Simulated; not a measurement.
Problem. In2Au (fluorite or antifluorite type, Fm-3m) is relaxed with PBEsol (plane waves, PAW). What lattice parameters of the conventional cell result?

Solution. a = 6.536 Å.

The workflow started from a Materials Project entry (that database holds measured and hypothetical structures alike); the Crystallography Open Database files this formula in space group No. 225, but the cells were not matched. Whether it is the stable phase at ambient conditions was not checked. The cell was relaxed with PBEsol under the symmetry of its start; of distortions, only those at the zone centre were tested. Spin–orbit coupling is left out wherever it is not named.

Potentials: the later of the program's two PAW sets.
